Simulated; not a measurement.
BeS:
Space group P6₃mc (No. 186); a = 3.4118 Å, b = 3.4118 Å, c = 5.6249 Å, α = 90.00°, β = 90.00°, γ = 120.00°

| atom | site | symmetry | x | y | z |
|---|---|---|---|---|---|
| Be | 2b | 3m. | 0.6667 | 0.3333 | 0.4995 |
| S | 2b | 3m. | 0.6667 | 0.3333 | 0.1255 |

This is the PBEsol-relaxed structure.

### Question
All from PBEsol in a plane-wave PAW code, unless another level is named. Give the static dielectric constant ε0 (ions relaxed, cell fixed).

### Answer
7.06 (xx = yy), 7.48 (zz).

### Question
Predict the electronic dielectric constant ε∞ (DFPT).

### Answer
5.36 (xx = yy), 5.48 (zz).

### Question
And the Born charges (a third of the trace)?

### Answer
Be +1.56, S -1.56 e.

### Question
Next, the magnitude of the largest static χ(2) component?

### Answer
7.6 pm/V.

Space group P6_3mc (wurtzite). The start of the workflow was typed in or built on a structure type; neither database checked (COD, Materials Project) lists it. COD files the formula under space group No. 216, so this cell is another polymorph or a model. Its standing as an ambient phase is unchecked. The cell was relaxed with PBEsol under the symmetry of its start; phonons on a q-mesh show no instability.

Potentials: the later of the program's two PAW sets.
